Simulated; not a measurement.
A starting guess for SiB2W2:

```yaml
crystal:
  lattice:
    - [1.51870, -5.74170, 0.00000]
    - [1.51870, 5.74170, 0.00000]
    - [0.00000, 0.00000, 3.00830]
  atoms:
    - { symbol: Si, position: [0.00000, 0.00000, 0.00000] }
    - { symbol: W, position: [0.35307, 0.64693, 0.50000] }
    - { symbol: W, position: [0.64693, 0.35307, 0.50000] }
    - { symbol: B, position: [0.20579, 0.79421, 0.00000] }
    - { symbol: B, position: [0.79421, 0.20579, 0.00000] }
```

What pressure and largest force component does PBEsol in a plane-wave PAW code find here?

13.0 GPa and 3.46 eV/Å.

Cell and atoms are relaxed under the start's symmetry. What changes?

The volume grows by 1.3 % and the energy changes by -100 meV/atom; space group Cmmm. Structure at the end of this first relaxation, on a coarse k-mesh:
```yaml
crystal:
  lattice:
    - [1.52415, -5.58535, 0.00000]
    - [1.52415, 5.58535, 0.00000]
    - [0.00000, 0.00000, 3.12133]
  atoms:
    - { symbol: Si, position: [0.00000, 0.00000, 0.00000] }
    - { symbol: W, position: [0.36331, 0.63669, 0.50000] }
    - { symbol: W, position: [0.63669, 0.36331, 0.50000] }
    - { symbol: B, position: [0.20608, 0.79392, 0.00000] }
    - { symbol: B, position: [0.79392, 0.20608, 0.00000] }
```

The start of the workflow was typed in or built on a structure type; neither database checked (COD, Materials Project) lists it. Its standing as an ambient phase is unchecked. Symmetry was held in the PBEsol relaxation; its stability against distortions is not shown here. The run is not spin-polarised. Scalar-relativistic: spin–orbit coupling is off unless named, which matters more the heavier the elements.

Potentials: the earlier of the program's two PAW sets. The files were generated under PBE; for other functionals the program regenerates the frozen cores, and for LDA and PBEsol the local potential too.
